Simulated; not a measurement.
Relaxed candidate structures of ScAu:

A. Pm-3m (No. 221), cP2, CsCl type; a = 3.3557 Å, b = 3.3557 Å, c = 3.3557 Å, α = 90.00°, β = 90.00°, γ = 90.00°; Sc 1b (0.500, 0.500, 0.500); Au 1a (0.000, 0.000, 0.000)

B. P2₁3 (No. 198), cP8, AFLOW prototype AB_cP8_198_a_a (B20, as in FeSi); a = 5.3857 Å, b = 5.3857 Å, c = 5.3857 Å, α = 90.00°, β = 90.00°, γ = 90.00°; Au 4a (0.830, 0.830, 0.830); Sc 4a (0.172, 0.172, 0.172)

**Question.** Order them by energy per atom (lowest first) at the level PBEsol (plane waves to 420 eV, PAW, scalar-relativistic).

**Answer.** A (reference, the lowest of the structures calculated here), B (+0.11 eV/atom)

Each run could gain symmetry but not lose that of its start, so entries can be saddle points. From databases, or of a type measured for this composition: Pm-3m, cP2, CsCl type; the others are generated cells (placed on structure types, drawn at random, substituted or restacked) that were not matched to a known phase here. Energies are at zero temperature and pressure, without zero-point motion. No spin polarisation in the result.
